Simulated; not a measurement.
LuIn$_{3}$:
```
LuIn3
1.0
    4.56128     0.00000     0.00000
    0.00000     4.56128     0.00000
    0.00000     0.00000     4.56128
Lu In
1 3
Direct
  0.00000   0.00000   0.00000
  0.50000   0.00000   0.50000
  0.00000   0.50000   0.50000
  0.50000   0.50000   0.00000
```

Relaxed with r²SCAN. Special points in fractions of this cell's reciprocal vectors: Γ (0.000, 0.000, 0.000); X (0.000, 0.500, 0.000); M (0.500, 0.500, 0.000); R (0.500, 0.500, 0.500).

**Question.** List the band energies nearest the Fermi level at these points for r²SCAN (plane waves, PAW).

**Answer.** In eV from the Fermi level; about four levels below and three above (degenerate sets whole), none deeper than 8.9 eV; points with the same levels are listed once.

```
k                          below                above
-  -----------------------------  -------------------
Γ  -2.90 -2.90 -1.99 -1.99 -1.99  2.33 2.43 2.43 2.43
X        -1.62 -1.62 -1.19 -1.07       1.25 1.25 1.66
M  -5.51 -5.51 -4.54 -0.38 -0.38       1.46 1.93 2.40
R        -4.02 -3.03 -3.03 -3.03       0.81 3.58 3.58
```

Space group Pm-3m (Cu3Au type). The workflow started from a Materials Project entry (that database holds measured and hypothetical structures alike); the Crystallography Open Database files this formula in space group No. 221, but the cells were not matched. Whether it is the stable phase at ambient conditions was not checked. The cell was relaxed with r²SCAN under the symmetry of its start; its stability against distortions is not shown here. Spin–orbit coupling is left out wherever it is not named.

Potentials: the later of the program's two PAW sets.
